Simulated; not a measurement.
**How far is this BPd₄ from the hull?**

These are results of an electronic-structure code, DFT PBE, scalar-relativistic, plane waves, PAW, not measurements. All cells share a 420 eV cutoff and Γ-centred k meshes spaced at most about 0.3 Å⁻¹ (about 0.25 or finer for metals, 2π included). No spin polarisation.

Formation energies are uncorrected and refer to the elements' standard structures at the same level.

Temperature and zero-point effects are left out.

The competitors are the elements and 6 reference phases of this chemical system (from databases or known types: B2Pd5, B3Pd16, BPd2, BPd3, BPd5, BPd6), relaxed at the same level; other known phases may be missing.

The candidate was reached from: random cell.

```
CELL_PARAMETERS angstrom
4.20263 0.00000 0.00000
0.00000 4.20263 0.00000
0.00000 0.00000 4.20263
ATOMIC_POSITIONS crystal
B 0.50000 0.50000 0.50000
Pd 0.23425 0.23425 0.23425
Pd 0.76575 0.76575 0.23425
Pd 0.76575 0.23425 0.76575
Pd 0.23425 0.76575 0.76575
```

Problem. Is it stable, and against what?

Solution. Not stable. Its formation energy is 0.010 eV/atom. The lowest competing mixture at this composition is this:

| phase | space group | source | share of atoms | ΔE_f (eV/atom) |
| --- | --- | --- | --- | --- |
| BPd5 | P2_1/c (No. 14) | Materials Project | 0.6000 | -0.223 |
| BPd3 | Pnma (No. 62) | COD | 0.4000 | -0.262 |

The mixture lies at -0.239 eV/atom, and the candidate lies 0.25 eV/atom above it. The candidate matches no cell in the subsets of the Crystallography Open Database and the Materials Project at hand. A phase this far over the hull is unlikely to be made.
